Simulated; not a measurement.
Question: Each is relaxed and computed with PBE in a plane-wave PAW code. Which is the only metal?
A. MgIn2O4, I-4 (In on 2b, In on 2d, Mg on 2a, O on 8g)
B. InAs, CsCl type
C. BAs, P6_422 (B on 3c, As on 3d)
D. AlGa3As4, P-4m2 (Pearson symbol tP8)

Answer: B, InAs, CsCl type. InAs: metal; MgIn2O4: gap 1.38 eV (indirect); BAs: gap 0.48 eV (indirect); AlGa3As4: gap 0.53 eV (direct). Constructed cells (a structure type filled with these elements, in neither database checked): InAs, CsCl type; MgIn2O4, I-4 (In on 2b, In on 2d, Mg on 2a, O on 8g). Typed or built starts, not in the databases checked: BAs, P6_422 (B on 3c, As on 3d); AlGa3As4, P-4m2 (Pearson symbol tP8). Not the usual ambient phase: InAs, CsCl type; BAs, P6_422 (B on 3c, As on 3d). All cells were relaxed under the symmetry of their starts (and spin orders); stability against distortions was not tested throughout. Spin–orbit coupling is left out wherever it is not named.

Potentials: the earlier of the program's two PAW sets.
